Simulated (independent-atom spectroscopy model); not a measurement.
# Angle-resolved photoemission from 0.54 nm HfN on GaAs

Model calculation of the angle-resolved photoelectron peak ratio of a uniform film on a substrate, with effective attenuation lengths from TPP-2M inelastic mean free paths (nominal band gaps) corrected for elastic scattering by the single-scattering albedo, Dirac-Hartree-Slater cross sections, magic-angle geometry in the dipole approximation. Angles are from the surface normal. Film HfN (12.74 g/cm³) on GaAs (5.32 g/cm³), photon energy 5414.7 eV, peaks Hf 3d5/2 (film) and As 2p3/2 (substrate).

Attenuation lengths: 3.80 nm for the film peak in the film, 4.11 nm for the substrate peak in the film and 6.23 nm in the substrate.

The ratio is R = R∞·[1 − exp(−d/(L_f cos θ))]/exp(−d/(L_s cos θ)), with L_f and L_s the first two lengths and R∞ = 3.186 the ratio of the bulk signals, which holds the third.

```tsv
emission angle (°)	film/substrate ratio
0	0.481
10	0.489
20	0.514
30	0.561
40	0.640
45	0.698
50	0.774
55	0.878
```
